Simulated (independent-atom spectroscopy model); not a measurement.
**X-ray reflectivity of GaN / MgO**

Model calculation of the specular X-ray reflectivity by Parratt recursion with Névot-Croce roughness and Henke factors; no beam divergence or background; θ is the grazing angle of incidence, not 2θ. Photon energy 6930.3 eV; layers from the top.

| layer | density (g/cm³) | thickness (nm) | roughness of its top (nm) |
| --- | --- | --- | --- |
| GaN | 5.83 | 2.12 | 0.32 |
| MgO | 3.58 | substrate | 0.71 |

```csv
θ (°),log₁₀ R
0.1,-0.01
0.15,-0.01
0.2,-0.01
0.25,-0.02
0.3,-0.04
0.35,-0.68
0.4,-1.08
0.45,-1.34
0.5,-1.54
0.55,-1.71
0.6,-1.86
0.65,-1.99
0.7,-2.11
0.75,-2.23
0.8,-2.33
0.85,-2.43
0.9,-2.53
0.95,-2.62
1,-2.72
1.05,-2.81
1.1,-2.89
1.15,-2.98
1.2,-3.07
1.25,-3.16
1.3,-3.24
1.35,-3.33
1.4,-3.41
1.45,-3.49
1.5,-3.58
1.55,-3.66
1.6,-3.74
1.65,-3.82
1.7,-3.90
1.75,-3.98
1.8,-4.06
1.85,-4.13
1.9,-4.21
1.95,-4.28
2,-4.35
2.05,-4.41
```

The reflectivity stays below one half from 0.35° on. Away from its ends the grid shows no minima deeper than 0.02 in log₁₀ R, and log₁₀ R is -4.4 at 2.05°.
